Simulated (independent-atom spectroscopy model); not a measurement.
**Microprobe k-ratios of Sb₂Se₃**

Material: Sb₂Se₃, density 5.507 g/cm³ (from a DFT-relaxed cell). k-ratios are calculated against notional pure-element standards by Monte Carlo with 8000 tracks; absorption is included, secondary fluorescence is not, and H to Be give no line.

Input settings:

```yaml
task: "epma"
elements: ["Sb", "Se"]
counts: [2, 3]
density: 5.507   # g/cm^3
beam_energy: 15.0   # keV
take_off_angle: 52.5   # deg
```

Beam 15 keV at normal incidence, take-off angle 52.5°.

```
 line  mass share (%)  k-ratio  k / mass fraction  escaping fraction  mean depth (nm)
Sb Lα            50.7    0.483               0.95               0.90              290
Se Lα            49.3    0.379               0.77               0.58              330
```

Run: 0.52 s of CPU time on 1 thread of Intel(R) Xeon(R) Processor @ 2.60GHz (shared host), peak memory 0.87 GiB. The time includes the standards where they had not yet been cached.
